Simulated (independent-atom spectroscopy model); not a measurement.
X-ray reflectivity of CaF₂ / Si

Simulated: specular X-ray reflectivity by Parratt recursion with Névot-Croce roughness and Henke factors; no beam divergence or background; θ is the grazing angle of incidence, not 2θ. Photon energy 10000 eV; layers from the top.

```csv
layer,density (g/cm³),thickness (nm),roughness of its top (nm)
CaF₂,3.08,4.92,0.76
Si,2.33,substrate,0.68
```

(θ (°), log₁₀ R): (0.100, -0.01), (0.150, -0.03), (0.200, -0.69), (0.250, -1.23), (0.300, -1.59), (0.350, -1.89), (0.400, -2.16), (0.450, -2.44), (0.500, -2.72), (0.550, -3.01), (0.600, -3.30), (0.650, -3.61), (0.700, -3.89), (0.750, -4.12), (0.800, -4.27), (0.850, -4.35), (0.900, -4.41), (0.950, -4.48), (1.000, -4.57), (1.050, -4.69), (1.100, -4.84), (1.150, -5.01), (1.200, -5.22), (1.250, -5.45), (1.300, -5.72), (1.350, -6.02), (1.400, -6.33), (1.450, -6.59), (1.500, -6.74), (1.550, -6.80), (1.600, -6.83), (1.650, -6.88), (1.700, -6.95), (1.750, -7.07), (1.800, -7.22), (1.850, -7.40), (1.900, -7.63), (1.950, -7.89), (2.000, -8.21), (2.050, -8.58)

The reflectivity stays below one half from 0.2° on. Away from its ends the grid shows no minima deeper than 0.02 in log₁₀ R, and log₁₀ R is -8.6 at 2.05°.
